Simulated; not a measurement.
Pb (fcc, Cu type)

```
Pb
1.0
    0.00000     2.51722     2.51722
    2.51722     0.00000     2.51722
    2.51722     2.51722     0.00000
Pb
1
Direct
  0.00000   0.00000   0.00000
```

Trigonal deformation path: ratio = (stretch along [111]) / (stretch normal to [111]), with the cubic cell at 1. The volume and the fractional atomic positions are held.

Level of theory: PBE (plane waves to 420 eV, PAW, scalar-relativistic). Energies are extrapolated to zero smearing. Meshes differ from point to point; differences under 0.01 eV/atom mean nothing. k meshes: 15×15×15, 16×16×16, 17×17×17. Pb was relaxed with its symmetry unable to fall. Spin-orbit coupling is left out, though Pb is heavy. The relaxed volume of Pb is well above the measured one; the method has no dispersion term. ΔE is measured from the cubic cell at ratio 1. The last digit holds for this mesh only.

| ratio | ΔE (eV/atom) |
|---|---|
| 0.220 | 0.09 |
| 0.250 | 0.04 |
| 0.289 | 0.08 |
| 0.357 | 0.19 |
| 0.426 | 0.21 |
| 0.494 | 0.22 |
| 0.500 | 0.22 |
| 0.563 | 0.21 |
| 0.631 | 0.19 |
| 0.700 | 0.16 |
| 0.769 | 0.12 |
| 0.837 | 0.06 |
| 0.906 | 0.02 |
| 0.974 | 0.00 |
| 1.000 | 0.00 |
| 1.043 | 0.00 |
| 1.111 | 0.03 |
| 1.180 | 0.07 |

Task: Which structure does the crystal take at the ratio 1/2?

Result: Simple cubic, Pm-3m (No. 221).

Task: Which structure does the crystal take at the ratio 1/4?

Result: Bcc (W type), Im-3m (No. 229).

Task: How high is the barrier on the way from ratio 1 to ratio 1/4, by the highest computed point?

Result: 0.22 eV/atom.

(A scan under strain: stresses follow from slopes of the energy per volume, elastic moduli from its curvatures.)
